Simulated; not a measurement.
InGaP2:
Space group R3m, hexagonal axes (No. 160); a = 3.9991 Å, b = 3.9991 Å, c = 19.6820 Å, α = 90.00°, β = 90.00°, γ = 120.00°

```tsv
atom	site	symmetry	x	y	z
In	3a	3m	0.0000	0.0000	0.4993
Ga	3a	3m	0.0000	0.0000	0.9999
P	3a	3m	0.0000	0.0000	0.8806
P	3a	3m	0.0000	0.0000	0.3701
```
(The calculation used a cell of 4 atoms; values per cell refer to that cell.)

Relaxed at zero pressure with DFT-PBEsol with PAW potentials.

### Question
The volume is raised by 6 % and shape and atoms relax at that volume. What pressure results, and how do the axes share the change?

### Answer
-3.7 GPa; a 2.0 %, b 2.0 %, c 1.8 %; the energy rises by 17 meV/atom.

### Question
The gap sampled on the k-mesh is 0.66 eV before. And after?

### Answer
0.38 eV.

### Question
Give the new structure.

### Answer

Space group R3m, hexagonal axes (No. 160); a = 4.0804 Å, b = 4.0804 Å, c = 20.0396 Å, α = 90.00°, β = 90.00°, γ = 120.00°

| atom | site | symmetry | x | y | z |
|---|---|---|---|---|---|
| In | 3a | 3m | 0.0000 | 0.0000 | 0.4998 |
| Ga | 3a | 3m | 0.0000 | 0.0000 | 0.9996 |
| P | 3a | 3m | 0.0000 | 0.0000 | 0.8803 |
| P | 3a | 3m | 0.0000 | 0.0000 | 0.3703 |

The phase is kept; no other phase was compared at this pressure.

The workflow started from a Materials Project entry (that database holds measured and hypothetical structures alike); the Crystallography Open Database copy checked does not list it. With In and Ga taken as one species the cell has the higher symmetry F-43m, so it may be an ordered model of a mixed-site phase. Its standing as an ambient phase is unchecked. The cell was relaxed with PBEsol under the symmetry of its start; of distortions, only those at the zone centre were tested. Spin–orbit coupling is left out wherever it is not named.

Potentials: the later of the program's two PAW sets.
